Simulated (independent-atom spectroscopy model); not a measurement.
Calculated for a thin film: kinematic factor at the mean atomic weight, Rutherford cross section in the laboratory frame with L'Ecuyer screening, area = atoms × cross section. Energy loss, isotope splitting and nuclear resonances are left out, resolution is ideal, and atoms about as light as the ion give no peak. Conditions: 2.3 MeV ⁴He ions, scattering angle 120°.

Q: Every element of the compound shows at least one peak. Which elements are present, and in what ratio?

```csv
energy (keV),relative intensity
1209,32.2
1825,39.8
2005,100.0
```

In this model the signal per atom, relative to the largest, is 0.0537 for the peak at 1209, 0.398 for the peak at 1825, 1.00 for the peak at 2005.

A: SrCrF₆. Assignments: 1209 F, 1825 Cr, 2005 Sr. Intensity over signal per atom gives F 32.2/0.0537 ≈ 600, Cr 39.8/0.398 ≈ 100, Sr 100.0/1.00 ≈ 100, in the ratio 6 : 1 : 1.
